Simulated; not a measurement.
## Th₃Si in the antiAuCu3 structure

Level of theory: DFT, PBE, scalar-relativistic, no spin polarisation; plane waves to 420 eV with PAW datasets, 8×8×8 k-mesh, Gaussian smearing of 0.05 eV; PAW files: the program's generated set soft_2.

```
CELL_PARAMETERS angstrom
4.78490 0.00000 0.00000
0.00000 4.78490 0.00000
0.00000 0.00000 4.78490
ATOMIC_POSITIONS crystal
Th 0.00000 0.50000 0.50000
Th 0.50000 0.50000 0.00000
Th 0.50000 0.00000 0.50000
Si 0.00000 0.00000 0.00000
```

The structure was built from a prototype; whether the compound forms in it isn't claimed.

The cell has space group Pm-3m (read at 0.01 Å). In it the stress is -0.01, -0.01, -0.01, 0.00, 0.00, 0.00 GPa and the largest force component 0.000 eV/Å. Each change below starts from this cell, without further relaxation. Stress is in GPa, positive in compression, in the order xx, yy, zz, yz, xz, xy; energies are counted from the cell above and are free energies with the smearing's entropy, which match forces and stress in a metal.

Question: What happens when atom 3 (Th) is moved by 0.08 Å along x?

Answer: The energy changes by 16.9 meV per cell, and the force on it along the shift is -0.422 eV/Å (−F/u = 5.27 eV/Å²). Stress: 0.06, 0.01, 0.04, 0.00, 0.00, 0.00.
| atom | Fx (eV/Å) | Fy | Fz |
| --- | --- | --- | --- |
| Th1 | 0.312 | 0.000 | 0.000 |
| Th2 | 0.052 | 0.000 | 0.000 |
| Th3 | -0.422 | 0.000 | 0.000 |
| Si4 | 0.058 | 0.000 | 0.000 |
In a harmonic crystal the energy would rise by −½F·u = ½ × 5.27 × 0.08² eV = 16.9 meV, which matches.

Question: One atom was moved along a Cartesian axis, and these forces appeared. Which atom, and about how far?
```tsv
atom	Fx (eV/Å)	Fy	Fz
Th1	0.000	-0.265	0.000
Th2	0.000	0.033	0.000
Th3	0.000	0.196	0.000
Si4	0.000	0.036	0.000
```

Answer: Atom 1 (Th) is moved by 0.05 Å along y; the energy changes by 6.6 meV per cell.

Question: What stress follows from an engineering strain of 3 % in xy, atoms carried along?

Answer: 0.13, 0.13, -0.04, 0.00, 0.00, -1.77 GPa; the energy changes by 18.1 meV per cell.
The change of the stress over the strain gives a clamped-atom stiffness of about 59 GPa for this component.
In a harmonic crystal the energy would rise by V(½Cε² − σ₀ε), with σ₀ the stress of the unstrained cell, = 18.1 meV, which matches.

Question: What stress follows from an engineering strain of 2 % in xy, atoms carried along?

Answer: 0.05, 0.05, -0.03, 0.00, 0.00, -1.18 GPa; the energy changes by 8.1 meV per cell.
The change of the stress over the strain gives a clamped-atom stiffness of about 59 GPa for this component.
In a harmonic crystal the energy would rise by V(½Cε² − σ₀ε), with σ₀ the stress of the unstrained cell, = 8.1 meV, which matches.

Question: All atoms and the cell are disturbed at random:
```xyz
4
Lattice="4.7400 -0.0501 -0.0281 -0.0501 4.7270 0.0803 -0.0281 0.0803 4.7920" Properties=species:S:1:pos:R:3 pbc="T T T"
Th    0.0146    2.4230    2.4573
Th    2.4180    2.3496    0.0189
Th    2.3291    0.0606    2.3531
Si   -0.1000   -0.0760    0.0150
```
Give the energy change, the stress and the forces.

Answer: 128.8 meV per cell; stress 1.97, 2.33, 1.50, -2.03, 0.66, 1.68 GPa.
| atom | Fx (eV/Å) | Fy | Fz |
| --- | --- | --- | --- |
| Th1 | -0.456 | 0.011 | -0.087 |
| Th2 | -0.338 | -0.035 | 0.025 |
| Th3 | 0.324 | -0.373 | 0.152 |
| Si4 | 0.471 | 0.396 | -0.090 |

Question: All atoms and the cell are disturbed at random:
```xyz
4
Lattice="4.8229 -0.0021 -0.0468 -0.0021 4.7007 0.0066 -0.0468 0.0066 4.8234" Properties=species:S:1:pos:R:3 pbc="T T T"
Th   -0.0318    2.3548    2.4523
Th    2.4040    2.3533   -0.0157
Th    2.3765    0.0146    2.3918
Si    0.0254   -0.0176   -0.0452
```
Give the energy change, the stress and the forces.

Answer: 22.6 meV per cell; stress -0.08, 0.79, -0.04, -0.14, 1.00, 0.05 GPa.
| atom | Fx (eV/Å) | Fy | Fz |
| --- | --- | --- | --- |
| Th1 | 0.025 | 0.033 | -0.217 |
| Th2 | 0.031 | 0.013 | 0.045 |
| Th3 | 0.025 | -0.120 | 0.011 |
| Si4 | -0.082 | 0.074 | 0.161 |

Spin–orbit coupling, which matters for such heavy elements, is left out.

Timing: 7 timed runs behind this (PBE single point; inputs of 4 atoms) took 17 to 66 s of wall time each (median 37 s), on 2 threads (processor not recorded). The program was a development build.
